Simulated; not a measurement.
## Is this Ti2Si6Mo stable against decomposition?

Level of theory: DFT PBE, scalar-relativistic, plane waves, PAW. Settings: cutoff 420 eV, Γ-centred meshes spaced at most about 0.3 Å⁻¹, and about 0.25 Å⁻¹ or finer for metals (2π included), Gaussian smearing. No spin polarisation.

The zero of energy is the elements' standard structures at the same level; no fitted shifts are applied.

All energies are static (0 K, no zero-point motion).

The competitors are the elements and 14 reference phases of this chemical system (from databases or known types, among them Si2Mo, Si2Mo3, Si3Mo5, SiMo, SiMo3, Ti3Si, Ti5Si, Ti5Si3), relaxed at the same level; other known phases may be missing.

The candidate was reached from: Ti/Mo ordered on a cell of Si2Mo.

```cif
data_structure
_symmetry_space_group_name_H-M 'Fmmm'
_symmetry_Int_Tables_number 69
_cell_length_a 4.5473
_cell_length_b 8.1008
_cell_length_c 13.7221
_cell_angle_alpha 90.000
_cell_angle_beta 90.000
_cell_angle_gamma 90.000
_cell_volume 505.48
loop_
_atom_site_label
_atom_site_type_symbol
_atom_site_symmetry_multiplicity
_atom_site_Wyckoff_symbol
_atom_site_fract_x
_atom_site_fract_y
_atom_site_fract_z
_atom_site_occupancy
Ti1 Ti 8 i 0.00000 0.00000 0.67027 1
Si1 Si 16 m 0.00000 0.66825 0.66395 1
Si2 Si 8 h 0.00000 0.66610 0.00000 1
Mo1 Mo 4 a 0.00000 0.00000 0.00000 1
```

Question: Into what would it decompose?

Answer: Its formation energy is -0.428 eV/atom. The lowest competing mixture at this composition is this:

```json
{"phase": "Si2Mo", "space group": "I4/mmm (No. 139)", "source": "COD", "share of atoms": "0.3333", "ΔE_f (eV/atom)": "-0.494"}
{"phase": "TiSi2", "space group": "Cmcm (No. 63)", "source": "Materials Project", "share of atoms": "0.6667", "ΔE_f (eV/atom)": "-0.566"}
```

The mixture lies at -0.542 eV/atom, and the candidate lies 114 meV/atom above it (115 meV/atom from unrounded values). The candidate matches no cell in the subsets of the Crystallography Open Database and the Materials Project at hand. It is metastable at best. Whether it is a true minimum wasn't tested by phonons.
